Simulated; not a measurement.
C:
```
CELL_PARAMETERS angstrom
      6.92531     0.00000     0.00000
     -3.46266     5.99750     0.00000
      0.00000     0.00000    26.00000
ATOMIC_POSITIONS crystal
  C  0.33333 0.66667 0.50000
  C  0.66667 0.33333 0.50000
  C  0.44913 0.55087 0.50000
  C  0.44913 0.89826 0.50000
  C  0.10174 0.55087 0.50000
  C  0.89826 0.44913 0.50000
  C  0.55087 0.44913 0.50000
  C  0.55087 0.10174 0.50000
```
The layer is periodic in x and y and isolated along z.

Relaxed with r²SCAN+D4.

Problem. All from r²SCAN+D4 in a plane-wave PAW code, unless another level is named. Give the electronic character.

Solution. no gap, with almost no states at the Fermi level.

Problem. Predict the work function.

Solution. 5.26 eV.

Space group P6/mmm (α-graphyne-type). The layer was typed in or built on a layer type; whether it exists free-standing was not checked. It is flat by the symmetry kept. The cell was relaxed with r²SCAN+D4 under the symmetry of its start; its stability against distortions is not shown here.

Potentials: the later of the program's two PAW sets.
